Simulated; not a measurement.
## Strain response of ScF3

The calculation used DFT LDA, scalar-relativistic, plane waves, PAW. (420 eV cutoff, 6×6×4 k-mesh, Gaussian smearing of 0.02 eV, no spin polarisation)

Starting point, cell and atoms relaxed:

```yaml
crystal:
  lattice:
    - [5.61725, 0.00000, 0.00000]
    - [-2.80862, 4.86468, 0.00000]
    - [0.00000, 0.00000, 6.88508]
  atoms:
    - { symbol: Sc, position: [0.00000, 0.00000, 0.00000] }
    - { symbol: Sc, position: [0.66667, 0.33333, 0.33333] }
    - { symbol: Sc, position: [0.33333, 0.66667, 0.66667] }
    - { symbol: F, position: [0.33333, 0.16693, 0.16667] }
    - { symbol: F, position: [0.83307, 0.16641, 0.16667] }
    - { symbol: F, position: [0.83359, 0.66667, 0.16667] }
    - { symbol: F, position: [0.00000, 0.50026, 0.50000] }
    - { symbol: F, position: [0.49974, 0.49974, 0.50000] }
    - { symbol: F, position: [0.50026, 0.00000, 0.50000] }
    - { symbol: F, position: [0.66667, 0.83359, 0.83333] }
    - { symbol: F, position: [0.16641, 0.83307, 0.83333] }
    - { symbol: F, position: [0.16693, 0.33333, 0.83333] }
```

Deformation: c alone is stretched, the rest of the cell is held and the atoms relax, all within the symmetry that the strain leaves. Energies are extrapolated to zero smearing. Gaps are Kohn–Sham gaps over the whole zone.

| strain (%) | ΔE (meV/atom) | a (Å) | b (Å) | c (Å) | gap (eV) |
| --- | --- | --- | --- | --- | --- |
| -3.0 | 5.7 | 5.617 | 5.617 | 6.679 | 6.49 |
| -2.0 | 2.5 | 5.617 | 5.617 | 6.747 | 6.45 |
| -1.0 | 0.5 | 5.617 | 5.617 | 6.816 | 6.41 |
| +0.0 | 0.0 | 5.617 | 5.617 | 6.885 | 6.36 |
| +1.0 | 0.6 | 5.617 | 5.617 | 6.954 | 6.31 |
| +2.0 | 2.5 | 5.617 | 5.617 | 7.023 | 6.26 |
| +3.0 | 5.7 | 5.617 | 5.617 | 7.092 | 6.20 |

Task: What stiffness (1/V) d²E/dε² at zero strain does a cubic fit over all points give?

Result: A cubic fit gives (1/V) d²E/dε² = 130 GPa at zero strain (the elastic constant along c at held a and b).

Task: How fast does the gap move with strain on either side?

Result: -48 meV per percent on the compressed side and -52 meV per percent on the stretched side.

Timing: 14 of the runs behind this (inputs of 12 atoms) took 20 s to 2 min of wall time each (median 86 s), on one thread of Arm Neoverse V1. Among them: LDA single point, 20 s; LDA relaxation (6 runs), 40 to 52 s each. Launch command: `dft run input.yaml --threads 1 --pin off --max-ram 2560MiB --backend cpu --events-out ev --progress --plain --runs-dir out`. The times give a sense of scale, and aren't a controlled comparison. The hosts were shared with other jobs. The program was a development build.
